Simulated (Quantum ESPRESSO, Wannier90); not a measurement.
## Wannierisation of MoS2 monolayer

Materials Project entry mp-1018809; symmetrised, unrelaxed at this level. Method: PBEsol plane waves in Quantum ESPRESSO 7.5 (PseudoDojo norm-conserving files, 64 Ry, no spin polarisation, no spin-orbit coupling), Bloch states on a 12×12×1 mesh through Γ, Wannier90 4.0.1. Density: 12×12×1 mesh, cold smearing 0.01 Ry. The layer is cut from the bulk entry, unrelaxed, and repeats every 17.1 Å along c.

On the energy scale of pw.x, whose zero is arbitrary, the valence-band maximum lies at -0.15 eV.

Input w.win:

```
num_bands = 21
num_wann = 11
exclude_bands = 1-6
num_iter = 800
conv_tol = 1.0e-6
conv_window = 4
dis_num_iter = 1000
dis_conv_tol = 1.0e-6
dis_froz_max = 4.93
write_hr = true
write_u_matrices = true
begin projections
Mo: d
S: p
end projections
begin unit_cell_cart
ang
    3.1854298692    0.0000000000    0.0000000000
   -1.5927149346    2.7586631887    0.0000000000
    0.0000000000    0.0000000000   17.1032472772
end unit_cell_cart
begin atoms_frac
Mo   0.0000000000  0.0000000000  0.0000000000
S   -0.3333333333  0.3333333333 -0.0907209966
S   -0.3333333333  0.3333333333  0.0907209966
end atoms_frac
mp_grid = 12 12 1
begin kpoints
0.0000000000 0.0000000000 0.0000000000
0.0000000000 0.0833333333 0.0000000000
0.0000000000 0.1666666667 0.0000000000
... (141 more lines: the 12x12x1 mesh through Gamma)
end kpoints
```

Input of pw2wannier90.x that gives the overlap and projection files (equivalent; here they were cut from one run over all bands):

```
&inputpp
  outdir = './out'
  prefix = 'pwscf'
  seedname = 'w'
  write_amn = .true.
  write_mmn = .true.
/
```

Output w.wout (banner and timings cut):

```
                                    ------
                                    SYSTEM
                                    ------

                              Lattice Vectors (Ang)
                    a_1     3.185430   0.000000   0.000000
                    a_2    -1.592715   2.758663   0.000000
                    a_3     0.000000   0.000000  17.103247

                   Unit Cell Volume:     150.29527  (Ang^3)

                        Reciprocal-Space Vectors (Ang^-1)
                    b_1     1.972476   1.138810  -0.000000
                    b_2     0.000000   2.277620   0.000000
                    b_3     0.000000  -0.000000   0.367368

 *----------------------------------------------------------------------------*
 |   Site       Fractional Coordinate          Cartesian Coordinate (Ang)     |
 +----------------------------------------------------------------------------+
 | mo   1   0.00000   0.00000   0.00000   |    0.00000   0.00000   0.00000    |
 | s    1  -0.33333   0.33333  -0.09072   |   -1.59271   0.91955  -1.55162    |
 | s    2  -0.33333   0.33333   0.09072   |   -1.59271   0.91955   1.55162    |
 *----------------------------------------------------------------------------*
                                ------------
                                K-POINT GRID
                                ------------

             Grid size = 12 x 12 x  1      Total points =  144

 *---------------------------------- MAIN ------------------------------------*
 |  Number of Wannier Functions               :                11             |
 |  Number of Objective Wannier Functions     :                11             |
 |  Number of input Bloch states              :                21             |
 |  Output verbosity (1=low, 5=high)          :                 1             |
 |  Timing Level (1=low, 5=high)              :                 1             |
 |  Optimisation (0=memory, 3=speed)          :                 3             |
 |  Length Unit                               :               Ang             |
 |  Post-processing setup (write *.nnkp)      :                 F             |
 |  Using Gamma-only branch of algorithms     :                 F             |
 *----------------------------------------------------------------------------*
 *------------------------------- WANNIERISE ---------------------------------*
 |  Total number of iterations                :               800             |
 |  Number of CG steps before reset           :                 5             |
 |  Trial step length for line search         :             2.000             |
 |  Convergence tolerence                     :         0.100E-05             |
 |  Convergence window                        :                 4             |
 |  Iterations between writing output         :                 1             |
 |  Iterations between backing up to disk     :               100             |
 |  Write r^2_nm to file                      :                 F             |
 |  Write xyz WF centres to file              :                 F             |
 |  Write on-site energies <0n|H|0n> to file  :                 F             |
 |  Use guiding centre to control phases      :                 F             |
 |  Use phases for initial projections        :                 F             |
 *----------------------------------------------------------------------------*
 *------------------------------- DISENTANGLE --------------------------------*
 |  Using band disentanglement                :                 T             |
 |  Total number of iterations                :              1000             |
 |  Mixing ratio                              :             0.500             |
 |  Convergence tolerence                     :         1.000E-06             |
 |  Convergence window                        :                 3             |
 *----------------------------------------------------------------------------*
 *-------------------------------- PLOTTING ----------------------------------*
 |  Plotting Hamiltonian in WF basis          :                 T             |
 *----------------------------------------------------------------------------*

       ... (k-mesh section left out)

 Starting a new Wannier90 calculation ...

 Reading overlaps from w.mmn

 Reading projections from w.amn

 *------------------------------- DISENTANGLE --------------------------------*
 +----------------------------------------------------------------------------+
 |                              Energy  Windows                               |
 |                              ---------------                               |
 |                   Outer:   -6.00839  to   12.36682  (eV)                   |
 |                   Inner:   -6.00839  to    4.93000  (eV)                   |
 +----------------------------------------------------------------------------+
   Number of target bands to extract:   11

                   Unitarised projection of Wannier functions
                   ------------------------------------------
   A_mn = <psi_m|g_n> --> S = A.A^+ --> U = S^-1/2.A
   In dis_project... done
   Using an inner window (linner = T)
   In dis_proj_froz... done

                   Extraction of optimally-connected subspace
                   ------------------------------------------
 +---------------------------------------------------------------------+<-- DIS
 |  Iter     Omega_I(i-1)      Omega_I(i)      Delta (frac.)           |<-- DIS
 +---------------------------------------------------------------------+<-- DIS
       1      17.69545641      17.69545641       0.000E+00    <-- DIS
       2      17.69545641      17.69545641       0.000E+00    <-- DIS
       3      17.69545641      17.69545641       0.000E+00    <-- DIS

             <<<      Delta < 1.000E-06  over  3 iterations     >>>
             <<< Disentanglement convergence criteria satisfied >>>

        Final Omega_I    17.69545641 (Ang^2)

 +----------------------------------------------------------------------------+

 Writing checkpoint file w.chk... done

 *------------------------------- WANNIERISE ---------------------------------*
 +--------------------------------------------------------------------+<-- CONV
 | Iter  Delta Spread     RMS Gradient      Spread (Ang^2)            |<-- CONV
 +--------------------------------------------------------------------+<-- CONV

 ------------------------------------------------------------------------------
 Initial State
  WF centre and spread    1  ( -0.000000,  0.000000, -0.000000 )     1.49696802
  WF centre and spread    2  (  0.000000,  0.039194,  0.000000 )     1.77887758
  WF centre and spread    3  ( -0.000000, -0.039359, -0.000000 )     1.77888139
  WF centre and spread    4  ( -0.000000,  0.093489,  0.000000 )     1.66709534
  WF centre and spread    5  ( -0.000001, -0.093579,  0.000000 )     1.66711801
  WF centre and spread    6  ( -1.592714,  0.919554, -1.650788 )     1.82995636
  WF centre and spread    7  ( -1.592715,  0.910069, -1.511298 )     1.73161358
  WF centre and spread    8  ( -1.592715,  0.929130, -1.511298 )     1.73161936
  WF centre and spread    9  ( -1.592714,  0.919554,  1.650788 )     1.82995636
  WF centre and spread   10  ( -1.592715,  0.910069,  1.511298 )     1.73161358
  WF centre and spread   11  ( -1.592715,  0.929130,  1.511298 )     1.73161936
  Sum of centres and spreads ( -9.556289,  5.517250,  0.000000 )    18.97531895

      0     0.190E+02     0.0000000000       18.9753189634  <-- CONV
        O_D=      0.0339060 O_OD=      1.2459566 O_TOT=     18.9753190 <-- SPRD
 ------------------------------------------------------------------------------
      1    -0.886E-01     0.1985383504       18.8867687514  <-- CONV
        O_D=      0.0345662 O_OD=      1.1567461 O_TOT=     18.8867688 <-- SPRD
      2    -0.451E-01     0.2355059036       18.8416690727  <-- CONV
        O_D=      0.0338191 O_OD=      1.1123935 O_TOT=     18.8416691 <-- SPRD
      3    -0.251E-01     0.1969626002       18.8165335460  <-- CONV
        O_D=      0.0328435 O_OD=      1.0882336 O_TOT=     18.8165335 <-- SPRD
      4    -0.107E-01     0.1324371800       18.8058349483  <-- CONV
        O_D=      0.0321409 O_OD=      1.0782377 O_TOT=     18.8058349 <-- SPRD
      5    -0.434E-02     0.0876668003       18.8014990933  <-- CONV
        O_D=      0.0318737 O_OD=      1.0741690 O_TOT=     18.8014991 <-- SPRD
       ... (lines left out)
    100    -0.150E-05     0.0014781880       18.7985996427  <-- CONV
        O_D=      0.0316472 O_OD=      1.0714960 O_TOT=     18.7985996 <-- SPRD
       ... (lines left out)
    200    -0.110E-05     0.0011623626       18.7983613539  <-- CONV
        O_D=      0.0316459 O_OD=      1.0712591 O_TOT=     18.7983614 <-- SPRD
       ... (lines left out)
    246    -0.949E-06     0.0011078594       18.7982637423  <-- CONV
        O_D=      0.0316361 O_OD=      1.0711713 O_TOT=     18.7982637 <-- SPRD
    247    -0.933E-06     0.0014199045       18.7982628091  <-- CONV
        O_D=      0.0316369 O_OD=      1.0711695 O_TOT=     18.7982628 <-- SPRD
    248    -0.981E-06     0.0011025374       18.7982618277  <-- CONV
        O_D=      0.0316389 O_OD=      1.0711665 O_TOT=     18.7982618 <-- SPRD
             <<<     Delta < 1.000E-06  over  4 iterations     >>>
             <<< Wannierisation convergence criteria satisfied >>>
 Final State
  WF centre and spread    1  ( -0.000000, -0.002434,  0.000000 )     1.52183561
  WF centre and spread    2  (  0.000000,  0.045821,  0.000000 )     1.83922771
  WF centre and spread    3  ( -0.000000, -0.046150, -0.000000 )     1.83882023
  WF centre and spread    4  (  0.000000,  0.117147,  0.000000 )     1.69748428
  WF centre and spread    5  ( -0.000000, -0.113743,  0.000000 )     1.69859293
  WF centre and spread    6  ( -1.592715,  0.916034, -1.657767 )     1.73082441
  WF centre and spread    7  ( -1.592715,  0.908065, -1.509463 )     1.68473256
  WF centre and spread    8  ( -1.592715,  0.934319, -1.509525 )     1.68559355
  WF centre and spread    9  ( -1.592715,  0.916034,  1.657767 )     1.73082441
  WF centre and spread   10  ( -1.592715,  0.908065,  1.509463 )     1.68473256
  WF centre and spread   11  ( -1.592715,  0.934319,  1.509525 )     1.68559355
  Sum of centres and spreads ( -9.556290,  5.517476,  0.000000 )    18.79826181

         Spreads (Ang^2)       Omega I      =    17.695456409
        ================       Omega D      =     0.031638872
                               Omega OD     =     1.071166547
    Final Spread (Ang^2)       Omega Total  =    18.798261828
```
